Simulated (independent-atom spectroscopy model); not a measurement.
X-ray reflectivity of WO₃ / V / Sc / TaN / Al₂O₃

Simulated: specular X-ray reflectivity by Parratt recursion with Névot-Croce roughness and Henke factors; no beam divergence or background; θ is the grazing angle of incidence, not 2θ. Photon energy 10000 eV; layers from the top.

```
layer  density (g/cm³)  thickness (nm)  roughness of its top (nm)
  WO₃             6.92            44.3                       0.22
    V             6.06            29.8                       0.88
   Sc             2.83            49.6                       0.33
  TaN            12.48            13.3                       0.86
Al₂O₃             3.95       substrate                       0.37
```

```
θ (°)  log₁₀ R
 0.06    -0.01
 0.07    -0.01
 0.08    -0.01
 0.09    -0.01
  0.1    -0.02
 0.11    -0.02
 0.12    -0.02
 0.13    -0.02
 0.14    -0.03
 0.15    -0.03
 0.16    -0.03
 0.17    -0.03
 0.18    -0.04
 0.19    -0.04
  0.2    -0.05
 0.21    -0.05
 0.22    -0.06
 0.23    -0.07
 0.24    -0.08
 0.25    -0.10
 0.26    -0.15
 0.27    -0.32
 0.28    -0.49
 0.29    -0.69
  0.3    -0.87
 0.31    -1.20
 0.32    -0.75
 0.33    -1.88
 0.34    -0.95
 0.35    -1.58
 0.36    -1.13
 0.37    -1.57
 0.38    -1.06
 0.39    -2.73
  0.4    -1.41
 0.41    -1.96
 0.42    -1.42
 0.43    -2.13
 0.44    -1.85
 0.45    -1.56
 0.46    -2.38
 0.47    -1.90
 0.48    -2.16
 0.49    -1.85
  0.5    -1.67
 0.51    -3.37
 0.52    -1.69
 0.53    -2.35
 0.54    -2.07
 0.55    -2.12
```

The reflectivity stays below one half from 0.27° on. Away from its ends the grid shows 11 minima deeper than 0.02 in log₁₀ R, and log₁₀ R is -2.1 at 0.55°. Above the critical angle this step would barely resolve the fastest fringes.
